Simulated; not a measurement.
Mo₂N:
```cif
data_Mo8N4
_chemical_formula_sum 'Mo8 N4'
_space_group_name_H-M_alt 'I41/amd :1'
_space_group_IT_number 141
_space_group_name_Hall 'I 4bw 2bw -1bw'
_cell_length_a 4.21377
_cell_length_b 4.21377
_cell_length_c 7.95121
_cell_angle_alpha 90.000
_cell_angle_beta 90.000
_cell_angle_gamma 90.000
loop_
_atom_site_label
_atom_site_type_symbol
_atom_site_symmetry_multiplicity
_atom_site_Wyckoff_symbol
_atom_site_fract_x
_atom_site_fract_y
_atom_site_fract_z
_atom_site_occupancy
Mo1 Mo 8 e 0.00000 0.00000 0.23927 1
N1 N 4 b 0.00000 0.00000 0.50000 1
```
(The calculation used a cell of 6 atoms; values per cell refer to that cell.)

Relaxed with PBEsol.

Which orbitals make up the states near the Fermi level in PBEsol (plane waves, PAW)?

Within 0.5 eV of the Fermi level: Mo 4d 89 %, N 2p 7 %. Projections are on Löwdin-orthogonalised atomic valence shells; empty p or d shells of many metals are not among them.

Tabulate the density of states.

States/eV per cell of 6 atoms, in 0.25 eV bins, energy from the Fermi level.

| E (eV) | total | Mo 4d | N 2p | Mo 5s |
|---|---|---|---|---|
| -7.85 | 3.39 | 1.17 | 1.86 | 0.22 |
| -7.60 | 3.20 | 1.11 | 1.76 | 0.18 |
| -7.35 | 4.78 | 1.72 | 2.67 | 0.21 |
| -7.10 | 5.81 | 2.16 | 3.24 | 0.22 |
| -6.85 | 4.60 | 1.72 | 2.58 | 0.14 |
| -6.60 | 4.97 | 1.86 | 2.84 | 0.09 |
| -6.35 | 3.56 | 1.26 | 2.08 | 0.08 |
| -6.10 | 2.81 | 0.95 | 1.67 | 0.07 |
| -5.85 | 1.98 | 0.71 | 1.15 | 0.03 |
| -5.60 | 2.31 | 0.92 | 1.28 | 0.01 |
| -5.35 | 0.88 | 0.44 | 0.38 | 0.02 |
| -5.10 | 0.57 | 0.39 | 0.09 | 0.06 |
| -4.85 | 0.79 | 0.57 | 0.08 | 0.11 |
| -4.60 | 1.67 | 1.24 | 0.18 | 0.20 |
| -4.35 | 2.89 | 2.21 | 0.28 | 0.31 |
| -4.10 | 3.71 | 2.82 | 0.32 | 0.45 |
| -3.85 | 4.68 | 3.72 | 0.28 | 0.53 |
| -3.60 | 4.30 | 3.45 | 0.26 | 0.45 |
| -3.35 | 5.02 | 4.23 | 0.29 | 0.34 |
| -3.10 | 3.58 | 3.10 | 0.27 | 0.12 |
| -2.85 | 5.94 | 5.19 | 0.37 | 0.24 |
| -2.60 | 4.06 | 3.43 | 0.28 | 0.24 |
| -2.35 | 3.57 | 2.95 | 0.24 | 0.26 |
| -2.10 | 5.14 | 4.24 | 0.42 | 0.30 |
| -1.85 | 5.30 | 4.42 | 0.39 | 0.30 |
| -1.60 | 4.48 | 3.81 | 0.22 | 0.27 |
| -1.35 | 3.00 | 2.60 | 0.15 | 0.14 |
| -1.10 | 2.71 | 2.45 | 0.16 | 0.05 |
| -0.85 | 2.02 | 1.82 | 0.12 | 0.04 |
| -0.60 | 2.41 | 2.14 | 0.17 | 0.04 |
| -0.35 | 3.14 | 2.80 | 0.22 | 0.05 |
| -0.10 | 3.67 | 3.28 | 0.24 | 0.05 |
| 0.15 | 4.35 | 3.85 | 0.31 | 0.06 |
| 0.40 | 4.67 | 4.12 | 0.35 | 0.06 |
| 0.65 | 4.13 | 3.68 | 0.28 | 0.06 |
| 0.90 | 4.62 | 4.12 | 0.31 | 0.07 |
| 1.15 | 5.85 | 5.16 | 0.42 | 0.10 |
| 1.40 | 6.53 | 5.78 | 0.46 | 0.12 |
| 1.65 | 5.71 | 5.05 | 0.38 | 0.12 |
| 1.90 | 5.73 | 5.00 | 0.44 | 0.13 |
| 2.15 | 5.19 | 4.53 | 0.42 | 0.09 |
| 2.40 | 5.42 | 4.79 | 0.40 | 0.07 |
| 2.65 | 4.85 | 4.06 | 0.47 | 0.11 |
| 2.90 | 4.11 | 3.32 | 0.49 | 0.11 |
| 3.15 | 5.08 | 3.87 | 0.85 | 0.14 |
| 3.40 | 2.77 | 1.92 | 0.51 | 0.13 |
| 3.65 | 4.95 | 3.32 | 0.97 | 0.21 |
| 3.90 | 2.53 | 1.60 | 0.48 | 0.12 |
| 4.15 | 1.91 | 1.16 | 0.35 | 0.08 |

Space group I4_1/amd (anti-anatase). The workflow started from a Materials Project entry (that database holds measured and hypothetical structures alike); the Crystallography Open Database files this formula in space group No. 141, but the cells were not matched. Its standing as an ambient phase is unchecked. The PBEsol relaxation kept the symmetry of its start; phonons show weakly imaginary modes. The run is not spin-polarised. Scalar-relativistic: spin–orbit coupling is off unless named, which matters more the heavier the elements.

Potentials: the earlier of the program's two PAW sets. The files were generated under PBE; for other functionals the program regenerates the frozen cores, and for LDA and PBEsol the local potential too.
